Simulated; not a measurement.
**Two inputs for Bi₈Te₉**

This input was run with an electronic-structure code:

```yaml
crystal:
  lattice:
    - [2.2414276499, 1.294088857, 34.8960770322]
    - [-2.2414276499, 1.294088857, 34.8960770322]
    - [0.0, -2.588177714, 34.8960770322]
  atoms:
    - { symbol: Bi, position: [0.825388, 0.825388, 0.825388] }
    - { symbol: Bi, position: [0.11762, 0.11762, 0.11762] }
    - { symbol: Bi, position: [0.647499, 0.647499, 0.647499] }
    - { symbol: Bi, position: [0.587875, 0.587875, 0.587875] }
    - { symbol: Bi, position: [0.412125, 0.412125, 0.412125] }
    - { symbol: Bi, position: [0.352501, 0.352501, 0.352501] }
    - { symbol: Bi, position: [0.174612, 0.174612, 0.174612] }
    - { symbol: Bi, position: [0.88238, 0.88238, 0.88238] }
    - { symbol: Te, position: [0.70211, 0.70211, 0.70211] }
    - { symbol: Te, position: [0.532554, 0.532554, 0.532554] }
    - { symbol: Te, position: [0.937442, 0.937442, 0.937442] }
    - { symbol: Te, position: [0.29789, 0.29789, 0.29789] }
    - { symbol: Te, position: [0.467446, 0.467446, 0.467446] }
    - { symbol: Te, position: [0.765073, 0.765073, 0.765073] }
    - { symbol: Te, position: [0.0, 0.0, 0.0] }
    - { symbol: Te, position: [0.234927, 0.234927, 0.234927] }
    - { symbol: Te, position: [0.062558, 0.062558, 0.062558] }
kpoints:
  mp_grid: { grid: [9, 9, 9] }
scf:
  occupations: { method: fermi_dirac, width: 0.05 }
  n_extra_bands: 8
hamiltonian:
  xc: pbesol
  pseudopotentials: { kind: paw }
output:
  forces: true
  stress: true
  populations: true
  efg: { quadrupole_moments_barn: { Bi: -0.516 }, contact_densities: true }
```

It converged. Of its output the block on the nuclei alone is shown, without the SCF iterations, energies, forces and stress (one atom of each set):

```
--- PAW observables at the nuclei: V_zz in 10²¹ V/m², potentials from the cell's mean, atoms counted from 1 ---
  atom   1  Bi V_zz =    +5.624841   η = 0.0000   by run symmetry: allowed   C_q = -70.1802 MHz
            electrostatic potential = -17829.101205 V   contact ρ = 17883892.836884 e/Å³
  atom   2  Bi V_zz =    +1.540512   η = 0.0000   by run symmetry: allowed   C_q = -19.2207 MHz
            electrostatic potential = -17828.169266 V   contact ρ = 17884135.206140 e/Å³
  atom   3  Bi V_zz =    +0.201419   η = 0.0000   by run symmetry: allowed   C_q = -2.5131 MHz
            electrostatic potential = -17828.156467 V   contact ρ = 17884142.505890 e/Å³
  atom   4  Bi V_zz =    -0.220645   η = 0.0000   by run symmetry: allowed   C_q = +2.7529 MHz
            electrostatic potential = -17828.140626 V   contact ρ = 17884137.046572 e/Å³
  atom   9  Te V_zz =    -3.742295   η = 0.0000   by run symmetry: allowed
            electrostatic potential = -8648.069883 V   contact ρ = 1466678.778274 e/Å³
  atom  10  Te V_zz =    -0.631109   η = 0.0000   by run symmetry: allowed
            electrostatic potential = -8648.003537 V   contact ρ = 1466679.513937 e/Å³
  atom  11  Te V_zz =    -4.129389   η = 0.0000   by run symmetry: allowed
            electrostatic potential = -8648.026446 V   contact ρ = 1466679.720075 e/Å³
  atom  14  Te V_zz =    +7.818375   η = 0.0000   by run symmetry: allowed
            electrostatic potential = -8648.209038 V   contact ρ = 1466665.768932 e/Å³
  atom  15  Te V_zz =    +6.573681   η = 0.0000   by run symmetry: allowed
            electrostatic potential = -8648.212257 V   contact ρ = 1466664.123584 e/Å³
```

(1) Can these gradients be trusted, and how do they compare with a run on standard settings?

Answers

(1) As results of these settings, within the limits told below. Against the standard input the change is `hamiltonian.xc`: pbe → pbesol; `scf.n_extra_bands`: not typed → 8. A site carries the number of its first atom; V_zz in 10²¹ V/m².

```csv
site,atom,V_zz standard,η standard,V_zz here,η here
Bi1,1,5.12,0.00,5.62,0.00
Bi2,2,1.57,0.00,1.54,0.00
Bi3,3,0.19,0.00,0.20,0.00
Bi4,4,-0.26,0.00,-0.22,0.00
Te9,9,-3.96,0.00,-3.74,0.00
Te10,10,-0.77,0.00,-0.63,0.00
Te11,11,-4.37,0.00,-4.13,0.00
Te14,14,7.96,0.00,7.82,0.00
Te15,15,6.72,0.00,6.57,0.00
```

The largest change of V_zz is on Bi1, from 5.12 to 5.62. In per cent, |V_zz| changes by +10 on Bi, -6 to -2 on Te (all sites that start above 2). SCF iterations: 11 and 11.

On the reference run: With no gap above 0.1 eV, as in a metal, the gradients can converge slowly in k. Spin–orbit coupling is left out, which by the program's warning shifts gradients at and beside heavy atoms such as Bi by some per cent, and by up to a factor of two.

Of two timed runs behind this (inputs of 17 atoms), the shorter took 14 min of wall time and the longer 15 min, on 2 threads of Arm Neoverse N1. Launch command: `dft run input.yaml --threads 2 --pin off --max-ram 5120MiB --backend cpu --events-out ev --progress --plain --runs-dir out`. The hosts were shared with other jobs. The program was a development build.
